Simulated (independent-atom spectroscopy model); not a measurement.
Calculated with the Sherman equation for a thick sample under monochromatic light: primary fluorescence only, ideal detector. Only a fixed set of main lines is modelled (Kα, Kβ; from Sc Lℓ, Lη, Lα, Lβ1-4,6,15, Lγ1-3; from Gd Mα and Mβ, which are rough), and Siegbahn partners within 80 eV are merged at their weighted mean. Lines under 1 keV or 0.3 % are left out. Conditions: 20.216 keV photons, incidence 45°, take-off 45° from the surface.

Task: Every element of the compound shows at least one peak. Which elements are present, and in what ratio?

| energy (keV) | relative intensity |
| --- | --- |
| 1.709 | 1.1 |
| 1.766 | 0.37 |
| 1.979 | 1.5 |
| 2.052 | 0.65 |
| 3.768 | 5.4 |
| 4.029 | 3.7 |
| 4.101 | 2.9 |
| 4.302 | 0.98 |
| 4.572 | 0.42 |
| 4.829 | 0.47 |
| 7.173 | 1.7 |
| 8.041 | 3.7 |
| 8.140 | 49.9 |
| 8.428 | 0.92 |
| 9.167 | 100.0 |
| 9.213 | 7.4 |
| 9.316 | 0.73 |
| 9.343 | 42.5 |
| 9.488 | 10.0 |
| 9.650 | 1.7 |
| 9.651 | 12.5 |
| 10.510 | 9.4 |
| 10.525 | 1.3 |
| 10.708 | 68.4 |
| 10.868 | 12.0 |
| 10.895 | 9.1 |
| 10.919 | 22.2 |
| 11.251 | 4.3 |
| 12.513 | 13.9 |
| 12.841 | 2.5 |
| 12.924 | 3.3 |

Result: TaTe₄Ir. Assignments: 1.709 Ta Mα1,2, 1.766 Ta Mβ, 1.979 Ir Mα1,2, 2.052 Ir Mβ, 3.768 Te Lα1,2, 4.029 Te Lβ1, 4.101 Te Lβ3,4, 4.302 Te Lβ2,15, 4.572 Te Lγ1, 4.829 Te Lγ2,3, 7.173 Ta Lℓ, 8.041 Ir Lℓ, 8.140 Ta Lα1,2, 8.428 Ta Lη, 9.167 Ir Lα1,2, 9.213 Ta Lβ4, 9.316 Ta Lβ6, 9.343 Ta Lβ1, 9.488 Ta Lβ3, 9.650 Ir Lη, 9.651 Ta Lβ2,15, 10.510 Ir Lβ4, 10.525 Ir Lβ6, 10.708 Ir Lβ1, 10.868 Ir Lβ3, 10.895 Ta Lγ1, 10.919 Ir Lβ2,15, 11.251 Ta Lγ2,3, 12.513 Ir Lγ1, 12.841 Ir Lγ2, 12.924 Ir Lγ3. In a thick sample the intensity ratios also depend on absorption in the matrix, so the composition follows only by matching a full calculation.
